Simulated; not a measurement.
AlN (rock salt, Fm-3m) under volume change, the unnamed program at the PBE level (PAW), scaled uniformly.

| V (Å³/atom) | E − E(relaxed) (meV/atom) | P (GPa) | gap on the k-mesh (eV) |
|---|---|---|---|
| 7.668 | 62.6 | 28.59 | 5.15 |
| 7.921 | 26.4 | 17.60 | 5.04 |
| 8.173 | 6.3 | 8.14 | 4.73 |
| 8.426 | 0.0 | 0.00 | 4.44 |
| 8.679 | 5.7 | -7.01 | 4.16 |
| 8.932 | 21.6 | -13.04 | 3.90 |
| 9.185 | 46.4 | -18.22 | 3.65 |

What does a third-order Birch–Murnaghan fit give for V₀, B₀ and B′?

V₀ = 8.43 Å³/atom, B₀ = 251 GPa, B′ = 4.0.

How does the gap respond to pressure, averaged over this range of volumes?

A straight line through all seven gaps against volume gives V₀ dE_g/dV ≈ -8.8 eV, which divided by −B₀ is roughly 35 meV/GPa (for the gap sampled on this mesh). The slope at equilibrium itself is somewhat steeper, since the gap grows much less in the last step of compression (5.04 to 5.15 eV).

This is a known high-pressure phase of the composition, relaxed here at zero pressure and then compressed and stretched, all without temperature. Symmetry was held in the PBE relaxation; its stability against distortions is not shown here.

Potentials: the earlier of the program's two PAW sets.
